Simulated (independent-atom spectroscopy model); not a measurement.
Simulated ion backscattering from a thin film (Rutherford cross sections with L'Ecuyer screening, mean atomic weights, no energy loss or resonances); ideal resolution, and atoms about as light as the ion give no peak. Conditions: 3 MeV ⁷Li ions, scattering angle 160°.

Question: Which composition gives this spectrum?

```
energy (keV)  relative intensity
        1068                 5.2
        1114                 4.0
        2537               100.0
```

In this model the signal per atom, relative to the largest, is 0.0345 for the peak at 1068, 0.0405 for the peak at 1114, 1.00 for the peak at 2537.

A. DyAl₂Si₂
B. Dy₂Al₃Si₂
C. Dy₂Al₂Si
D. DyAlSi

Answer: B. Assignments: 1068 Al, 1114 Si, 2537 Dy. Intensity over signal per atom gives Al 5.2/0.0345 ≈ 150, Si 4.0/0.0405 ≈ 100, Dy 100.0/1.00 ≈ 100, in the ratio 3 : 2 : 2.
